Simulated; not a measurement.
According to plane-wave PAW r²SCAN+D4, Ga in the orthorhombic phase (Cmcm; Ga on 8g) relaxes to a = 7.592 Å, b = 4.586 Å, c = 4.513 Å.

Electronic character: metallic (no gap).

The first step of the workflow began from a Materials Project structure, measured or hypothetical; the Crystallography Open Database files this formula in space group No. 63, but the cells were not matched. It is not the phase usual at ambient conditions (space group No. 64). The cell keeps a stress of up to 0.2 GPa. The cell was relaxed with r²SCAN+D4 under the symmetry of its start; whether a distortion lowers the energy is not shown. The pairwise dispersion correction was not fitted to metals. Axis ratios of metals converge slowly with the k-mesh, so a and c are less sure than the volume. Spin–orbit coupling is left out wherever it is not named.

Potentials: the later of the program's two PAW sets.
